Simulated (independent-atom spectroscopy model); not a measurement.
Simulated without chemical shifts from Dirac-Slater cross sections, dipole angular factors and TPP-2M paths; analyser transmission is flat. The TPP-2M gap parameter is set to 0, which shortens the paths if the solid is an insulator. Listed are full shells bound by more than 14 eV, with kinetic energy above 150 eV and area above 1 % of the strongest (a doublet is listed only if both partners pass the cuts on binding and kinetic energy, and then whole if its stronger partner passes 1 %); Auger lines and the 2s levels of N, O and F are left out, and shallow levels are bands in real solids. Conditions: photon energy 1486.7 eV, 54.7° between source and analyser; density 10.394 g/cm³.

Task: Every element of the compound shows at least one peak. Which elements are present, and in what ratio?

```
binding energy (eV)  relative intensity
               22.6                 3.7
               28.7                 1.8
               45.6                 1.9
               73.5                 4.2
               94.6                 1.7
              117.8                37.5
              122.2                29.4
              136.0                 1.7
              150.5                69.3
              284.1                23.8
              322.4                10.7
              385.0                34.9
              396.0                 8.6
              405.7                23.5
              609.5                14.7
              720.5                 4.6
              846.2                 3.7
             1241.1               100.0
             1276.9                63.7
```

In this model the signal per atom, relative to the largest, is 1.00 for the peak at 1241.1, 0.750 for the peak at 117.8.

Result: Tb₂Tl. Assignments: 22.6 Tb 5p3/2, 28.7 Tb 5p1/2, 45.6 Tb 5s, 73.5 Tl 5p3/2, 94.6 Tl 5p1/2, 117.8 Tl 4f7/2, 122.2 Tl 4f5/2, 136.0 Tl 5s, 150.5 Tb 4d, 284.1 Tb 4p3/2, 322.4 Tb 4p1/2, 385.0 Tl 4d5/2, 396.0 Tb 4s, 405.7 Tl 4d3/2, 609.5 Tl 4p3/2, 720.5 Tl 4p1/2, 846.2 Tl 4s, 1241.1 Tb 3d5/2, 1276.9 Tb 3d3/2. Intensity over signal per atom gives Tb 100.0/1.00 ≈ 100, Tl 37.5/0.750 ≈ 50, in the ratio 2 : 1.
